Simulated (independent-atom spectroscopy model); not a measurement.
**X-ray reflectivity of La₂O₃ / IrO₂ / CdTe / GaN**

Calculated: specular X-ray reflectivity by Parratt recursion with Névot-Croce roughness and Henke factors; no beam divergence or background; θ is the grazing angle of incidence, not 2θ. Photon energy 10000 eV; layers from the top.

```
layer  density (g/cm³)  thickness (nm)  roughness of its top (nm)
La₂O₃             6.41            13.5                        0.5
 IrO₂            10.57             6.3                       0.22
 CdTe              5.4             2.5                       0.74
  GaN             6.15       substrate                       0.83
```

```
θ (°)  log₁₀ R
 0.09    -0.03
 0.13    -0.05
 0.17    -0.07
 0.21    -0.10
 0.25    -0.17
 0.29    -0.47
 0.33    -2.46
 0.37    -0.89
 0.41    -1.08
 0.45    -2.05
 0.49    -2.26
 0.53    -1.80
 0.57    -2.04
 0.61    -2.70
 0.65    -2.83
 0.69    -2.80
 0.73    -3.46
 0.77    -3.42
 0.81    -2.80
 0.85    -2.74
 0.89    -3.07
 0.93    -4.16
 0.97    -4.02
 1.01    -3.43
 1.05    -3.41
 1.09    -3.64
 1.13    -3.98
 1.17    -4.32
 1.21    -4.82
 1.25    -4.76
 1.29    -4.20
 1.33    -3.99
 1.37    -4.04
 1.41    -4.39
 1.45    -5.40
 1.49    -5.22
 1.53    -4.56
 1.57    -4.42
 1.61    -4.53
 1.65    -4.86
```

The reflectivity stays below one half from 0.29° on. Away from its ends the grid shows 7 minima deeper than 0.02 in log₁₀ R, and log₁₀ R is -4.9 at 1.65°. Above the critical angle this step would barely resolve the fastest fringes.
